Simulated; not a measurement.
Computed with DFT PBE, scalar-relativistic, plane waves, PAW. All cells share a 420 eV cutoff and Γ-centred k meshes spaced at most about 0.3 Å⁻¹ (about 0.25 or finer for metals, 2π included). No spin polarisation in the final relaxations.

Each of these unrelaxed guesses is relaxed in cell and atoms within its symmetry. A guess keeps its type if space group and coordination stay and the shape of the cell changes little (axis ratios within about 15 %, angles within 6°); the volume may change.

1. OsW2

Space group P-3m1 (No. 164). a = 2.847 Å, b = 2.847 Å, c = 6.651 Å, α = 90.00°, β = 90.00°, γ = 120.00°
| atom | site | symmetry | x | y | z |
| --- | --- | --- | --- | --- | --- |
| Os | 1a | -3m. | 0.0000 | 0.0000 | 0.0000 |
| W | 2d | 3m. | 0.6667 | 0.3333 | 0.6698 |

2. CaZr2N2

Space group P-4m2 (No. 115). a = 3.892 Å, b = 3.892 Å, c = 5.628 Å, α = 90.00°, β = 90.00°, γ = 90.00°
| atom | site | symmetry | x | y | z |
| --- | --- | --- | --- | --- | --- |
| Ca | 1d | -4m2 | 0.0000 | 0.0000 | 0.5000 |
| Zr | 2f | 2mm. | 0.5000 | 0.5000 | 0.7414 |
| N | 2g | 2mm. | 0.0000 | 0.5000 | 0.3310 |

3. Mg2Cd3Se5

Space group I4/mmm (No. 139). a = 4.120 Å, b = 4.120 Å, c = 29.134 Å, α = 90.00°, β = 90.00°, γ = 90.00°
```tsv
atom	site	symmetry	x	y	z
Mg	4e	4mm	0.5000	0.5000	0.2000
Cd	4e	4mm	0.5000	0.5000	0.4000
Cd	2b	4/mmm	0.5000	0.5000	0.0000
Se	2a	4/mmm	0.0000	0.0000	0.0000
Se	4e	4mm	0.5000	0.5000	0.1000
Se	4e	4mm	0.0000	0.0000	0.2000
```

4. Nb2HC

Space group P3m1 (No. 156). a = 3.554 Å, b = 3.554 Å, c = 5.827 Å, α = 90.00°, β = 90.00°, γ = 120.00°
```tsv
atom	site	symmetry	x	y	z
Nb	1a	3m.	0.0000	0.0000	0.3662
Nb	1b	3m.	0.3333	0.6667	0.8994
H	1b	3m.	0.3333	0.6667	0.5165
C	1a	3m.	0.0000	0.0000	0.0000
```

**Question.** Which keep their type?

**Answer.** Guesses 1, 3 and 4 keep their type.

```tsv
guess	kept	start group	end group	V start (Å³/atom)	V end	b/a and c/a, end over start	nearest neighbours start	nearest neighbours end
1	yes	P-3m1	P-3m1	15.6	15.7	1.00, 1.07	Os 12, W 12	Os 12, W 12
2	no	P-4m2	P-4m2	17.0	20.2	1.00, 1.78	Ca 4, N 4, Zr 2	Ca 4, N 4, Zr 2
3	yes	I4/mmm	I4/mmm	24.7	22.6	1.00, 1.00	Cd 6, Mg 6, Se 6	Cd 6, Mg 6, Se 6
4	yes	P3m1	P3m1	15.9	12.7	1.00, 1.07	C 4, H 4, Nb 4	C 4, H 4, Nb 4
```

Neighbours count within 15 % of an atom's shortest distance; end groups are read at 0.02 Å (0.05 Å in metals).

These runs have no spin–orbit coupling, which can matter for Os and W. Cells relaxed within their symmetry can be saddle points.

Run times: 4 of the runs behind this (PBE cell relaxation; inputs of 3 to 10 atoms) took 4.1 to 8.7 min of wall time each, on 1 to 4 threads of Intel Xeon at 2.5 GHz (Skylake/Cascade Lake). Launch command of the longest: `dft run input.yaml --threads 4 --pin off --max-ram 8192MiB --backend cpu --events-out ev --progress --plain --runs-dir out`. The hosts were shared, so the times are rough. The program was a development build.
